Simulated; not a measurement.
The relaxed structure here is a generated cell of BP: the first start was made by placing the elements on the sites of a structure type, and the end was not matched to a known phase here, so it may be hypothetical. Known forms of BP include space group No. 216.

One stationary structure of BP. Space group P6₃/mmc (No. 194), NiAs type. Computed with r2SCAN (plane waves to 500 eV, PAW, scalar-relativistic).

```xyz
4
Lattice="3.0759 0.0000 0.0000 -1.5379 2.6638 0.0000 0.0000 0.0000 5.0451" Properties=species:S:1:pos:R:3 pbc="T T T"
B      0.0000     0.0000     0.0000
B      0.0000     0.0000     2.5225
P      0.0000     1.7758     1.2613
P      1.5379     0.8879     3.7838
```

```json
{
  "volume_per_atom": "10.33 Å³",
  "band_gap": "no gap (metallic)",
  "Density of states at the Fermi level": "about 0.22 states/eV/atom (0.05 eV Fermi–Dirac broadening, 17×17×9 k-mesh)",
  "shortest_distances": "B–P 2.18 Å; B–B 2.52 Å; P–P 3.08 Å",
  "k-mesh": "17×17×9"
}
```

Band energies at high-symmetry points (eV from the Fermi level; labels of this space group; no spin-orbit coupling), from −5 eV up to 2.4 eV:

| point | energies |
|---|---|
| Γ | -1.31 -1.31 0.41 1.04 1.04 |
| M | -4.61 0.65 0.95 1.13 |
| K | -4.70 -4.70 -4.69 |
| A | -0.26 -0.26 -0.26 -0.26 |
| L | -3.24 -3.24 -2.23 -2.23 -0.38 -0.38 |
| H | 0.11 0.11 0.39 0.39 |

No spin polarisation in the result.

The run could not lose the symmetry of its start: the end is stationary, and may be a saddle point rather than a minimum.

All atoms sit on sites fixed by symmetry, so only the cell could relax.
